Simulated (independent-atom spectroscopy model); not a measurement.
X-ray reflectivity of Al / Cu / Pt / Al₂O₃

Model calculation of the specular X-ray reflectivity by Parratt recursion with Névot-Croce roughness and Henke factors; no beam divergence or background; θ is the grazing angle of incidence, not 2θ. Photon energy 8047.8 eV; layers from the top.

```
layer  density (g/cm³)  thickness (nm)  roughness of its top (nm)
   Al             2.45             2.3                       0.23
   Cu             7.95            5.02                       0.48
   Pt            20.24            4.19                       0.54
Al₂O₃             3.95       substrate                       0.36
```

(θ (°), log₁₀ R): (0.100, -0.01), (0.150, -0.01), (0.200, -0.01), (0.250, -0.02), (0.300, -0.03), (0.350, -0.06), (0.400, -0.11), (0.450, -0.20), (0.500, -0.37), (0.550, -0.62), (0.600, -0.85), (0.650, -0.98), (0.700, -1.07), (0.750, -1.17), (0.800, -1.31), (0.850, -1.49), (0.900, -1.72), (0.950, -1.99), (1.000, -2.30), (1.050, -2.68), (1.100, -3.21), (1.150, -4.19), (1.200, -3.89), (1.250, -3.31), (1.300, -3.07), (1.350, -2.99), (1.400, -3.04), (1.450, -3.17), (1.500, -3.33), (1.550, -3.42), (1.600, -3.34), (1.650, -3.22), (1.700, -3.15), (1.750, -3.15), (1.800, -3.24), (1.850, -3.42), (1.900, -3.72), (1.950, -4.21), (2.000, -4.96), (2.050, -4.74)

The reflectivity stays below one half from 0.5° on. Away from its ends the grid shows 3 minima deeper than 0.02 in log₁₀ R, and log₁₀ R is -4.7 at 2.05°.
